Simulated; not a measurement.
This MgBr2 structure is the end of a relaxation. 

Method: DFT PBE, scalar-relativistic, plane waves, PAW. Cutoff 420 eV, Γ-centred mesh, Gaussian smearing, no spin polarisation.

This is a two-dimensional sheet: the third axis spans vacuum and isn't periodic.

```
Mg Br
1.0
     3.88076    0.00000    0.00000
    -1.94038    3.36084    0.00000
     0.00000    0.00000   30.06000
Mg Br
1 2
Direct
  0.00000 0.00000 0.29940
  0.33333 0.66667 0.34957
  0.66667 0.33333 0.24924
```

Energies over the elements count from the elements' standard structures at the same level, with no fitted energy shifts. The references include crystalline Br.

**Question.** What layer group does it have?

**Answer.** p-3m1 (No. 72). In-plane cell: a = 3.881 Å, b = 3.881 Å, γ = 120.0°, thickness 3.02 Å between the outermost nuclei. Mg at height 1.51 Å has 6 Br at 2.70 Å; Br at height 3.02 Å has 3 Mg at 2.70 Å.

**Question.** What is its formation energy per atom?

**Answer.** −1.507 eV/atom. It lies below the elements, which doesn't yet make it stable against other compounds or structures.

**Question.** Is it a metal?

**Answer.** No, the gap on the 6×6×1 mesh is 4.77 eV.

The last run used a 6×6×1 mesh for its 3-atom cell and Gaussian smearing of 0.02 eV. Kohn–Sham gaps at this level usually fall short of measured ones. The reference form of Br is held partly by dispersion forces, which this level lacks. A later test with randomly moved atoms came back to the same energy, though modes that don't fit the test's cell weren't probed.

Wall times with 3 atoms in the input, where recorded: PBE single point, 3.7 s; PBE cell relaxation (2 runs), 9.3 to 22 s each. They ran on one thread of Arm Neoverse V1. Launch command: `dft run input.yaml --threads 1 --pin off --max-ram 2048MiB --backend cpu --events-out ev --progress --plain --runs-dir out`. This isn't a like-for-like benchmark. The hosts were shared with other jobs. The program was a development build.
